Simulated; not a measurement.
YSi₂Pt₂:
```
CELL_PARAMETERS angstrom
     -2.06088     2.06088     4.93900
      2.06088    -2.06088     4.93900
      2.06088     2.06088    -4.93900
ATOMIC_POSITIONS crystal
  Y  0.00000 0.00000 0.00000
  Si 0.38293 0.38293 0.00000
  Si 0.61707 0.61707 0.00000
  Pt 0.75000 0.25000 0.50000
  Pt 0.25000 0.75000 0.50000
```

Relaxed with PBEsol. Special points in fractions of this cell's reciprocal vectors: Γ (0.000, 0.000, 0.000); X (0.000, 0.000, 0.500); P (0.250, 0.250, 0.250); N (0.000, 0.500, 0.000); M (0.500, 0.500, -0.500); S (0.294, 0.706, -0.294); S0 (-0.294, 0.294, 0.294); R (-0.087, 0.087, 0.500); G (0.500, 0.500, -0.087).

Question: List the band energies nearest the Fermi level at these points for PBEsol (plane waves, PAW).

Answer: In eV from the Fermi level; about four levels below and three above (degenerate sets whole), none deeper than 8.9 eV; points with the same levels are listed once.

| k | below | above |
|---|---|---|
| Γ | -1.58 -1.58 -0.87 -0.75 | 1.57 1.57 2.48 |
| X | -2.43 -1.74 -0.43 -0.24 | 3.35 3.45 3.54 |
| P | -2.15 -2.15 -0.30 -0.30 | 2.85 3.68 4.15 |
| N | -3.90 -3.90 -3.24 -2.03 -0.58 | 1.38 1.62 2.64 |
| M | -1.32 -1.32 -0.87 -0.48 | 0.86 2.08 3.18 |
| S | -3.67 -3.67 -3.64 -0.74 -0.49 | 0.29 2.10 2.40 |
| R | -2.04 -1.18 -0.42 -0.02 | 3.32 3.44 3.45 |

Space group I4/mmm. The workflow started from an entry of the Crystallography Open Database (COD). Its standing as an ambient phase is unchecked. The cell was relaxed with PBEsol under the symmetry of its start; its stability against distortions is not shown here. No spin polarisation was allowed. Spin–orbit coupling is left out wherever it is not named.

Potentials: the later of the program's two PAW sets.
